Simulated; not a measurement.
As, P-42_1m layer, relaxed and computed with two functionals (plane waves, PAW).

```csv
functional,a (Å),thickness (Å)
PBE,[?],[?]
r²SCAN+D4,5.644,2.65
```

Task: Some entries are withheld; supply them.

Result: 
- PBE, a (Å): 5.725
- PBE, thickness (Å): 2.68

All cells were relaxed under the symmetry of their starts (and spin orders); stability against distortions was not tested throughout. Scalar-relativistic: spin–orbit coupling is off unless named, which matters more the heavier the elements. Constructed layers (a layer type filled with these elements): As, P-42_1m layer; As, P-42_1m layer.

Potentials: the later of the program's two PAW sets.

The program is a plane-wave DFT code.
